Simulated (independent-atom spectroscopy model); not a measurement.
Calculated thin-foil intensities (RBEB ionisation, xraylib yields and rates) for an ideal detector. Only a fixed set of main lines is modelled (Kα, Kβ; from Sc Lℓ, Lη, Lα, Lβ1-4,6,15, Lγ1-3; from Gd Mα and Mβ, which are rough), and Siegbahn partners within 80 eV are merged at their weighted mean. Lines under 0.5 % are left out. Conditions: 200 keV beam, spectrum up to 20 keV.

Problem. Which composition gives this spectrum?

| energy (keV) | relative intensity |
| --- | --- |
| 1.204 | 2.2 |
| 1.245 | 0.82 |
| 1.379 | 48.3 |
| 1.419 | 20.7 |
| 1.490 | 2.8 |
| 1.582 | 4.0 |
| 1.649 | 1.5 |
| 1.806 | 100.0 |
| 1.872 | 42.9 |
| 1.902 | 0.59 |
| 1.943 | 5.9 |
| 2.196 | 0.75 |
| 2.307 | 44.4 |
| 2.464 | 2.7 |
| 11.208 | 36.6 |
| 12.494 | 5.5 |
| 14.142 | 58.5 |
| 15.832 | 9.3 |
| 16.085 | 1.2 |

In this model the signal per atom, relative to the largest, is 0.967 for the peak at 1.379, 1.00 for the peak at 1.806, 0.889 for the peak at 2.307.

A. Sr₂Se₂S
B. Sr₂SeS
C. Sr₄SeS₃
D. Sr₄Se₃S

Solution. B. Assignments: 1.204 Se Lℓ, 1.245 Se Lη, 1.379 Se Lα1,2, 1.419 Se Lβ1, 1.490 Se Lβ3,4, 1.582 Sr Lℓ, 1.649 Sr Lη, 1.806 Sr Lα1,2, 1.872 Sr Lβ1, 1.902 Sr Lβ6, 1.943 Sr Lβ3,4, 2.196 Sr Lγ2,3, 2.307 S Kα1,2, 2.464 S Kβ1,3, 11.208 Se Kα1,2, 12.494 Se Kβ1,3, 14.142 Sr Kα1,2, 15.832 Sr Kβ1,3, 16.085 Sr Kβ2. Intensity over signal per atom gives Se 48.3/0.967 ≈ 50, Sr 100.0/1.00 ≈ 100, S 44.4/0.889 ≈ 50, in the ratio 1 : 2 : 1.
